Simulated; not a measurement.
Simulated powder pattern, Mo Kα, λ = 0.71073 Å (kinematic, ideal powder, no thermal factors, no anomalous dispersion; the 30 strongest lines at most, above 1 %, up to 2θ = 45°):

```csv
2θ (°),I/Imax (%)
16.33,100
18.87,87
26.81,60
31.55,48
33.00,20
38.28,9.4
41.87,19
43.01,25
```

The pattern belongs to a structure relaxed with PBE (plane waves, PAW).

Which of these materials gives this?
A) GaSb, rock salt
B) GaN, wurtzite
C) MoN, rock salt
D) AlAg, rock salt

C, MoN, rock salt

Give the lattice parameters.

a = 4.335 Å.

Space group Fm-3m (rock salt). The start of the workflow was typed in or built on a structure type; the Crystallography Open Database copy checked does not list it. COD files the formula under space group No. 186, so this cell is another polymorph or a model. Whether it is the stable phase at ambient conditions was not checked. Symmetry was held in the PBE relaxation; whether a distortion lowers the energy is not shown. The workflow began spin-polarised and lost its moments.

Potentials: the earlier of the program's two PAW sets.
